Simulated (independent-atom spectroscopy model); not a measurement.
**X-ray reflectivity of WS₂ / InP**

Model calculation of the specular X-ray reflectivity by Parratt recursion with Névot-Croce roughness and Henke factors; no beam divergence or background; θ is the grazing angle of incidence, not 2θ. Photon energy 8047.8 eV; layers from the top.

```csv
layer,density (g/cm³),thickness (nm),roughness of its top (nm)
WS₂,7.28,20.4,0.21
InP,4.81,substrate,0.39
```

| θ (°) | log₁₀ R |
| --- | --- |
| 0.1 | -0.02 |
| 0.15 | -0.03 |
| 0.2 | -0.04 |
| 0.25 | -0.06 |
| 0.3 | -0.10 |
| 0.35 | -0.25 |
| 0.4 | -0.99 |
| 0.45 | -1.18 |
| 0.5 | -1.39 |
| 0.55 | -1.99 |
| 0.6 | -1.94 |
| 0.65 | -1.93 |
| 0.7 | -2.31 |
| 0.75 | -2.64 |
| 0.8 | -2.44 |
| 0.85 | -2.49 |
| 0.9 | -2.86 |
| 0.95 | -3.08 |
| 1 | -2.88 |
| 1.05 | -2.91 |
| 1.1 | -3.23 |
| 1.15 | -3.46 |
| 1.2 | -3.25 |
| 1.25 | -3.24 |
| 1.3 | -3.51 |
| 1.35 | -3.78 |
| 1.4 | -3.60 |
| 1.45 | -3.53 |
| 1.5 | -3.74 |
| 1.55 | -4.04 |
| 1.6 | -3.91 |
| 1.65 | -3.80 |
| 1.7 | -3.94 |
| 1.75 | -4.24 |
| 1.8 | -4.21 |
| 1.85 | -4.06 |
| 1.9 | -4.13 |
| 1.95 | -4.40 |
| 2 | -4.47 |
| 2.05 | -4.32 |
| 2.1 | -4.32 |
| 2.15 | -4.54 |
| 2.2 | -4.70 |
| 2.25 | -4.57 |
| 2.3 | -4.52 |
| 2.35 | -4.67 |
| 2.4 | -4.87 |
| 2.45 | -4.81 |
| 2.5 | -4.72 |
| 2.55 | -4.81 |

The reflectivity stays below one half from 0.4° on. Away from its ends the grid shows 10 minima deeper than 0.02 in log₁₀ R, and log₁₀ R is -4.8 at 2.55°.
